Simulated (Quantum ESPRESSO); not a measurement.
## Quadrupole interaction in Y(HO)$_{3}$

```
CELL_PARAMETERS angstrom
      6.36312     0.00000     0.00000
     -3.18156     5.51062     0.00000
      0.00000     0.00000     3.55261
ATOMIC_POSITIONS crystal
  Y  0.33333 0.66667 0.25000
  Y  0.66667 0.33333 0.75000
  H  0.86154 0.14015 0.25000
  H  0.13846 0.85985 0.75000
  H  0.72139 0.86154 0.75000
  H  0.27861 0.13846 0.25000
  H  0.85985 0.72139 0.25000
  H  0.14015 0.27861 0.75000
  O  0.60314 0.68868 0.75000
  O  0.39686 0.31132 0.25000
  O  0.91446 0.60314 0.25000
  O  0.08554 0.39686 0.75000
  O  0.31132 0.91446 0.75000
  O  0.68868 0.08554 0.25000
```
The geometry is a computed Materials Project entry, not a measured one. It is Y(HO)3 in P6₃/m; whether this form has been observed was not checked. Stability against distortions was not tested. The run has no spin polarisation.

Computed: field gradients by a PBE PAW density (pw.x of a modified build of Quantum ESPRESSO, JTH datasets) with the all-electron reconstruction of Petrilli and co-workers, 30 Ha, k-mesh 4×4×6 through Γ.

```tsv
site	site symmetry	Vzz (a.u.)	η_Q	∣C_Q∣ (MHz)
Y (atoms 1, 2)	-6	-0.467	0.00	–
H (atoms 3, 4, 5, 6, 7, 8)	m	0.435	0.01	0.29 (²H)
O (atoms 9, 10, 11, 12, 13, 14)	m	1.253	0.06	7.54 (¹⁷O)
```

Quadrupole moments taken as inputs (sizes, barn, from the tables of PySCF and pymatgen): ²H 0.00286, ¹⁷O 0.0256.

Convention: |Vzz| is the largest principal value, η_Q = (Vxx − Vyy)/Vzz, |C_Q| = |eQVzz/h|. Cores are frozen. Against all-electron runs on small test molecules, this scheme's |Vzz| missed by −3 to +1 % on H, −2 to +6 % on O. Y had no test against all-electron runs. Static lattice: thermal averaging is not included.
